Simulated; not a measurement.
A run. Input:

Input:
```yaml
crystal:
  lattice:
    - [3.0475531036, 0.0, 0.0]
    - [-1.5237765518, 2.6392584071, 0.0]
    - [0.0, 0.0, 13.14887]
  atoms:
    - { symbol: Ge, position: [0.6666666667, 0.3333333333, 0.25] }
    - { symbol: Ge, position: [0.3333333333, 0.6666666667, 0.75] }
    - { symbol: Mo, position: [0.6666666667, 0.3333333333, 0.91065] }
    - { symbol: Mo, position: [0.3333333333, 0.6666666667, 0.08935] }
    - { symbol: Mo, position: [0.3333333333, 0.6666666667, 0.41065] }
    - { symbol: Mo, position: [0.6666666667, 0.3333333333, 0.58935] }
    - { symbol: C, position: [0.0, 0.0, 0.0] }
    - { symbol: C, position: [0.0, 0.0, 0.5] }
kpoints:
  mp_grid: { grid: [9, 9, 2] }
basis: { xc_grid: 2 }
hamiltonian:
  xc: pbesol
  pseudopotentials: { paw: { folder: ./paw }, kind: paw }
scf:
  occupations: { method: gaussian, width: 0.05 }
relax:
  f_tol: 0.02
  max_steps: 150
  cell: {}
output: { eigenvalues: true }
```

Output (shortened):

```
Pseudopotential: Ge, paw, valence charge 14
Pseudopotential: Mo, paw, valence charge 14
Pseudopotential: C, paw, valence charge 4
Functional definition: PBEsol
Crystal: 8 atoms, lattice volume = 105.760 Å³
Basis set: ecut = 420 eV, 2059 PW (Γ), exchange–correlation on 48×48×180 points (8 copies of the dense FFT grid, shifted against one another)
Bands: 56, of which v1, the nominal top of the filled ones, is band 46 counted from 1 (45 counted from 0)
Symmetry: 24 space group operations
Space group: P63/mmc (ITA 194), of the structure as read, at distance tolerance 4.7e-5 Å
k-points: 24 of 162
SCF 1 converged in 9 iterations: F = -28591.512296 eV  dr2 = 1.47e-8
relax step   1: F+E_penalty+E_count = -28591.51229631 eV  Δ(F+E_penalty+E_count) = +0.000e0 eV  max|allowed force component| = 5.187e-2 eV/Å  Δτ_max = 0.0000 Å  P = -4.081 GPa  Ω = 105.760 Å³  (9 SCF iters, dr2 threshold 1.00e-7 eV, accepted)
Crystal: 8 atoms, lattice volume = 102.933 Å³
Basis set: ecut = 420 eV, 2009 PW (Γ), exchange–correlation on 48×48×180 points (8 copies of the dense FFT grid, shifted against one another)
SCF 2 converged in 6 iterations: F = -28591.670571 eV  dr2 = 1.87e-7
relax step   2: F+E_penalty+E_count = -28591.67057071 eV  Δ(F+E_penalty+E_count) = -1.583e-1 eV  max|allowed force component| = 5.855e-3 eV/Å  Δτ_max = 0.0138 Å  P = +2.639 GPa  Ω = 102.933 Å³  energy of the carried Pulay correction = +1.520e-3 eV  (6 SCF …
Crystal: 8 atoms, lattice volume = 104.406 Å³
SCF 3 converged in 6 iterations: F = -28591.678161 eV  dr2 = 6.99e-8
relax step   3: F+E_penalty+E_count = -28591.67816122 eV  Δ(F+E_penalty+E_count) = -7.591e-3 eV  max|allowed force component| = 7.730e-2 eV/Å  Δτ_max = 0.0086 Å  P = -0.527 GPa  Ω = 104.406 Å³  energy of the carried Pulay correction = +7.229e-4 eV  (6 SCF …
Crystal: 8 atoms, lattice volume = 104.086 Å³
SCF 4 converged in 6 iterations: F = -28591.679486 eV  dr2 = 9.67e-9
relax step   4: F+E_penalty+E_count = -28591.67948567 eV  Δ(F+E_penalty+E_count) = -1.324e-3 eV  max|allowed force component| = 8.503e-3 eV/Å  Δτ_max = 0.0037 Å  P = +0.012 GPa  Ω = 104.086 Å³  energy of the carried Pulay correction = +8.948e-4 eV  (6 SCF …
Crystal: 8 atoms, lattice volume = 104.086 Å³
SCF 5 converged in 6 iterations: F = -28591.679425 eV  dr2 = 1.09e-12
relax step   5: F+E_penalty+E_count = -28591.67942481 eV  Δ(F+E_penalty+E_count) = +6.087e-5 eV  max|allowed force component| = 8.409e-3 eV/Å  Δτ_max = 0.0000 Å  P = +0.013 GPa  Ω = 104.086 Å³  stress off target by 3.67e-2 GPa  SCF on the basis re-selected at …
SCF converged after 6 iterations
Free energy (F): -28591.679425 eV
Harris-Foulkes:  -28591.679425 eV  (|F-HF|=7.28e-12)
Internal energy: -28591.676920 eV  (E = F + TS)
E sigma→0 (E₀):  -28591.678172 eV
Entropy (-TS):   -0.002505 eV (-0.313 meV/atom)
Fermi energy:    18.580404 eV
--- Per-component energies (eV) ---
  E_band       = -337.379180
  E_kinetic    = 2056.954028
  E_local      = -6862.432579  (includes V_loc(G=0)·N_el)
  E_nonlocal   = 1088.195773
  E_hartree    = 2875.032907
  E_xc         = -941.558186
  E_vxc        = -1129.613704  (∫ρ·V_xc dr)
  E_paw        = -16753.610437  (= ΣΔE_a)
  E_vpaw       = -1240.548795  (= ΣTr[D̂ρ^β])
  E_aug_tail   = 0.000255  (compensation charges beyond the density's cutoff)
  E_ewald      = -10056.973956
  E_core_change = 2.715276  (= ΣΔE_core)
  E_smearing   = -0.002505  (= −TS)
  E_closure    = 0.000000  (closes the sum)
  Σ components = -28591.679425   (vs F -28591.679425, Δ=0.00e0)
--- Forces (eV/Å), atoms counted from 1 ---
  atom   1  Ge     0.00000000     0.00000000     0.00000000
  atom   2  Ge     0.00000000     0.00000000     0.00000000
  atom   3  Mo     0.00000000     0.00000000    -0.00840893
  atom   4  Mo     0.00000000     0.00000000     0.00840893
  atom   5  Mo     0.00000000     0.00000000    -0.00840893
  atom   6  Mo     0.00000000     0.00000000     0.00840893
  atom   7  C      0.00000000     0.00000000     0.00000000
  atom   8  C      0.00000000     0.00000000     0.00000000
  max |Σ_I F_I| component: 1.85e-17 eV/Å
--- Stress (GPa, compression-positive) ---
        0.036719       0.000000       0.000000
        0.000000       0.036719       0.000000
        0.000000       0.000000      -0.034690
  P = ⅓ Tr σ = 0.0129 GPa (0.129 kbar)
--- Band table (eV; the first three rows and the last of 24) ---
  k-point 0: bands = ["-42.9014", "-42.9010", "-42.7992", "-42.7987", "-17.3964", "-17.3807", "-16.8260", "-16.8260", "-16.8256", "-16.8256", "-16.7925", "-16.7749", "-16.7365", "-16.7365", "-16.7361", "-16.7361", "-6.1310", "-6.1310", "-6.1310", "-6.1310", …
  k-point 1: bands = ["-42.9012", "-42.9012", "-42.7989", "-42.7989", "-17.3887", "-17.3887", "-16.8258", "-16.8258", "-16.8258", "-16.8258", "-16.7836", "-16.7836", "-16.7363", "-16.7363", "-16.7363", "-16.7363", "-6.1310", "-6.1310", "-6.1310", "-6.1310", …
  k-point 2: bands = ["-42.8923", "-42.8918", "-42.7954", "-42.7950", "-17.3801", "-17.3658", "-16.9158", "-16.9113", "-16.8488", "-16.8485", "-16.7886", "-16.7859", "-16.7677", "-16.7561", "-16.7414", "-16.7410", "-6.1323", "-6.1322", "-6.1231", "-6.1231", …
  k-point 23: bands = ["-42.7880", "-42.7880", "-42.7876", "-42.7876", "-17.2789", "-17.2789", "-17.2586", "-17.2586", "-17.2572", "-17.2572", "-17.0199", "-17.0199", "-16.8490", "-16.8490", "-16.8439", "-16.8439", "-6.0994", "-6.0994", "-6.0976", "-6.0976", …
--- Relaxed structure (4 steps of the walk, 4 accepted, 1 SCFs on fresh bases) ---
  F+E_penalty+E_count = -28591.67942481 eV   max|allowed force component| = 8.409e-3 eV/Å   (the final SCF, on the basis selected at the relaxed cell)
  cell:  # Å, volume = 104.0863 Å³
    - [3.09692469367189, 0.0, 0.0]
    - [-1.548462346835945, 2.682015458327198, 0.0]
    - [0.0, 0.0, 12.531462282001156]
  atoms:
    - { symbol: Ge, position: [0.6666666666666666, 0.3333333333333333, 0.25] }
    - { symbol: Ge, position: [0.3333333333333333, 0.6666666666666666, 0.75] }
    - { symbol: Mo, position: [0.6666666666666666, 0.3333333333333333, 0.9099768184068265] }
    - { symbol: Mo, position: [0.3333333333333333, 0.6666666666666666, 0.0900231815931735] }
    - { symbol: Mo, position: [0.3333333333333333, 0.6666666666666666, 0.4099768184068264] }
    - { symbol: Mo, position: [0.6666666666666666, 0.3333333333333333, 0.5900231815931736] }
    - { symbol: C, position: [0.0, 0.0, 0.0] }
    - { symbol: C, position: [0.0, 0.0, 0.5] }
```

Cost: around 90 core-seconds (rough) on shared cores.

Space group P6_3/mmc. The start of the workflow was typed in or built on a structure type; neither database checked (COD, Materials Project) lists it. Its standing as an ambient phase is unchecked. The cell was relaxed with PBEsol under the symmetry of its start; its stability against distortions is not shown here. No spin polarisation was allowed. Scalar-relativistic: spin–orbit coupling is off unless named, which matters more the heavier the elements.

Potentials: the earlier of the program's two PAW sets. The files were generated under PBE; for other functionals the program regenerates the frozen cores, and for LDA and PBEsol the local potential too.

The program is a plane-wave DFT code.
